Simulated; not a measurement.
## RaTe (NiAs-type structure)

Method: PBE, scalar-relativistic; no spin polarisation; PAW, 600 eV, Γ-centred 6×6×4 mesh, 0.05 eV Gaussian smearing; PAW files: the program's generated set soft_2.

```xyz
4
Lattice="5.0337 0.0000 0.0000 -2.5169 4.3593 0.0000 0.0000 0.0000 8.8215" Properties=species:S:1:pos:R:3 pbc="T T T"
Ra    0.0000    0.0000    0.0000
Ra    0.0000    0.0000    4.4108
Te    0.0000    2.9062    2.2054
Te    2.5169    1.4531    6.6161
```

This is a trial structure: the heavier alkaline earths' oxides and chalcogenides take the rock-salt structure.

The cell above was scaled in volume, and shape and atoms were relaxed at each volume within its symmetry. Energies are counted from the cell above.

Cell and atoms are those of this level's equilibrium.

```tsv
V (Å³/atom)	ΔE (meV/atom)	P (GPa)	gap on the mesh (eV)
45.73	12.8	1.6	1.92
46.46	6.6	1.1	1.94
47.43	1.6	0.5	1.97
48.39	0.0	0.0	1.99
49.36	1.5	-0.5	2.01
50.33	5.8	-0.9	2.01
51.78	16.9	-1.5	1.96
53.23	32.7	-2.0	1.88
```

(1) What do the points give for the equilibrium volume, the bulk modulus and its pressure derivative (third-order Birch–Murnaghan)?

Answer:

(1) V0 = 48.39 Å³/atom, B0 = 26 GPa, B0′ = 4.3.

B0·V0 = 25.6 GPa × 48.39 Å³ = 7.73 eV/atom sets the scale: near the minimum ΔE ≈ ½ B0 V0 x², with x = V/V0 − 1, and a pressure of 0.26 GPa squeezes the volume by about 1 %. At the ends of the curve: x = −5.5 % predicts 11.6 meV/atom and the run gives 12.8; x = +10.0 % predicts 38.8 meV/atom and the run gives 32.7. The lopsidedness is anharmonic: atoms resist being pushed together more than being pulled apart.

Kohn–Sham gaps of semilocal functionals lie under measured ones, often by a third or more. Spin–orbit coupling, which matters for such heavy elements, is left out.

Wall time of the runs with 4 atoms in the input, where recorded: PBE fixed-volume relaxation (7 runs), 55 to 87 s each; PBE single point, 3 min. They ran on 2 threads (processor not recorded). This isn't a like-for-like benchmark. The program was a development build.
